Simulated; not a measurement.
Crystals of one structure type (rock salt), relaxed and computed with an electronic-structure code at the PBEsol level (PAW). The Γ modes are the optical ones; an i marks an imaginary frequency.

```
crystal  a (Å)  ΔH_f (eV/atom)  B₀ by P(V) fit (GPa)  highest Γ mode, no LO–TO term (cm⁻¹)
-------  -----  --------------  --------------------  ------------------------------------
IrC      4.352            1.40                   344                                  425i
AlIr     4.999            0.04                   168                                   278
ZrIr     5.363           -0.43                   170                                   158
MoIr     5.118            0.83                   246                                    61
IrW          …               …                     …                                     …
```

**Question.** Some entries are withheld; supply them.

**Answer.** 
- IrW, a (Å): 5.147
- IrW, ΔH_f (eV/atom): 0.90
- IrW, B₀ by P(V) fit (GPa): 267
- IrW, highest Γ mode, no LO–TO term (cm⁻¹): 43

Typed or built starts, not in the databases checked: IrC, rock salt; AlIr, rock salt; ZrIr, rock salt; MoIr, rock salt; IrW, rock salt. Unstable at this level: IrC, rock salt; AlIr, rock salt; MoIr, rock salt; IrW, rock salt. All cells were relaxed under the symmetry of their starts (and spin orders); stability against distortions was not tested throughout. Named crystals with no word on spin ran without spin polarisation. Spin–orbit coupling is left out wherever it is not named.

Potentials: the earlier of the program's two PAW sets. The files were generated under PBE; for other functionals the program regenerates the frozen cores, and for LDA and PBEsol the local potential too.

Formation energies count from the lowest solids of the elements computed at the same level, not from gases.
